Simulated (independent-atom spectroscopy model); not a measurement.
**Photoelectron survey of C**

Material: C, density 2.2 g/cm³ (nominal value). Peak areas are calculated for a homogeneous solid (computed cross sections, dipole angular factors, TPP-2M paths, tabulated binding energies of the elements, no chemical shifts). The TPP-2M gap parameter is set to 0, which shortens the paths if the solid is an insulator. Listed are full shells bound by more than 14 eV, with kinetic energy above 150 eV and area above 1 % of the strongest (a doublet is listed only if both partners pass the cuts on binding and kinetic energy, and then whole if its stronger partner passes 1 %); Auger lines and the 2s levels of N, O and F are left out, and shallow levels are bands in real solids.

Conditions: photon energy 1253.6 eV, 45° between source and analyser.

Peaks as binding energy (eV) (assignment, relative intensity): 18.0 (C 2s, 5.6), 284.2 (C 1s, 100.0).
